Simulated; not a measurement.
In₃Ru (P4_2/mnm), relaxed with r²SCAN (plane waves, PAW): a = b = 7.0220 Å, c = 7.2982 Å, α = β = γ = 90.00°.

| Property | Value |
|---|---|
| gap (eV) | 0.38 |
| ΔH_f (eV/atom) | -0.24 |
| B₀ by P(V) fit (GPa) | 93.2 |
| electron conductivity mass (mₑ) | 0.74 |

Q: The same phase is relaxed and computed with PBEsol in the same code. What are the cell and these values now?

A: a = 6.983 Å, b = 6.983 Å, c = 7.236 Å, α = 90.00°, β = 90.00°, γ = 90.00°.

gap (eV): 0.18
ΔH_f (eV/atom): -0.15
B₀ by P(V) fit (GPa): 95.4
electron conductivity mass (mₑ): 0.65

Standing as an ambient phase not checked: In3Ru, P4_2/mnm (In on 8j, In on 4c, Ru on 4f). All cells were relaxed under the symmetry of their starts (and spin orders); stability against distortions was not tested throughout. Rows with no word on spin ran without spin polarisation. Spin–orbit coupling is left out wherever it is not named.

Potentials: the later of the program's two PAW sets.

The program is a plane-wave DFT code.

Formation energies count from the lowest solids of the elements computed at the same level, not from gases.
